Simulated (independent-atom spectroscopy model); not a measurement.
X-ray reflectivity of TaN / Pd / HfN / Ag / SrTiO₃

Calculated: specular X-ray reflectivity by Parratt recursion with Névot-Croce roughness and Henke factors; no beam divergence or background; θ is the grazing angle of incidence, not 2θ. Photon energy 6930.3 eV; layers from the top.

| layer | density (g/cm³) | thickness (nm) | roughness of its top (nm) |
| --- | --- | --- | --- |
| TaN | 13.64 | 1.73 | 0.13 |
| Pd | 10.97 | 44.2 | 0.58 |
| HfN | 13.66 | 44.8 | 0.21 |
| Ag | 9.13 | 30.8 | 0.18 |
| SrTiO₃ | 5.12 | substrate | 0.54 |

(θ (°), log₁₀ R): (0.060, -0.01), (0.070, -0.01), (0.080, -0.01), (0.090, -0.01), (0.100, -0.02), (0.110, -0.02), (0.120, -0.02), (0.130, -0.02), (0.140, -0.02), (0.150, -0.03), (0.160, -0.03), (0.170, -0.03), (0.180, -0.03), (0.190, -0.03), (0.200, -0.03), (0.210, -0.04), (0.220, -0.04), (0.230, -0.04), (0.240, -0.04), (0.250, -0.05), (0.260, -0.05), (0.270, -0.05), (0.280, -0.05), (0.290, -0.06), (0.300, -0.06), (0.310, -0.06), (0.320, -0.07), (0.330, -0.07), (0.340, -0.07), (0.350, -0.08), (0.360, -0.08), (0.370, -0.09), (0.380, -0.09), (0.390, -0.10), (0.400, -0.10), (0.410, -0.11), (0.420, -0.12), (0.430, -0.12), (0.440, -0.13), (0.450, -0.15), (0.460, -0.16), (0.470, -0.18), (0.480, -0.20), (0.490, -0.22), (0.500, -0.26), (0.510, -0.31), (0.520, -0.37), (0.530, -0.44), (0.540, -0.52), (0.550, -0.59)

The reflectivity stays below one half from 0.51° on. Away from its ends the grid shows no minima deeper than 0.02 in log₁₀ R, and log₁₀ R is -0.6 at 0.55°.
